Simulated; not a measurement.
CsF (rock salt, space group No. 225) at seven volumes, DFT-PBEsol with PAW potentials, scaled uniformly. One row is withheld.

```csv
V (Å³/atom),P (GPa),gap on the k-mesh (eV)
24.035,3.08,5.45
24.828,1.85,5.52
25.620,0.83,5.49
26.412,-0.01,5.39
27.205,-0.70,5.29
27.997,?,?
28.789,-1.75,5.11
```

### Question
Fit the shown pressures and predict the withheld one.

### Answer
P = (3/2)B₀(x^(7/2) − x^(5/2))[1 + (3/4)(B′ − 4)(x − 1)] with x = (V₀/V)^(2/3). Least squares on the six rows gives V₀ = 26.404 Å³/atom, B₀ = 25.5 GPa, B′ = 5.35. At V = 27.997, x = 0.9617 and P = -1.28 GPa. The run itself gave -1.28 GPa.

### Question
Do the same for the gap.

### Answer
A parabola in y = ln(V/V₀) gives E_g = 5.41 + (-2.3)y + (-16)y² eV; at y = 0.0586 that is 5.22 eV. The run gave 5.20 eV. The parabola is only a rough interpolation: the gap falls almost linearly on expansion but turns over sharply under strong compression, as happens when a different state becomes the band edge. One parabola smooths over that turn, so its linear coefficient understates how steeply the gap changes around V₀.

Space group Fm-3m (rock salt). Symmetry was held in the PBEsol relaxation; of distortions, only those at the zone centre were tested. Spin–orbit coupling is left out wherever it is not named.

Potentials: the later of the program's two PAW sets.
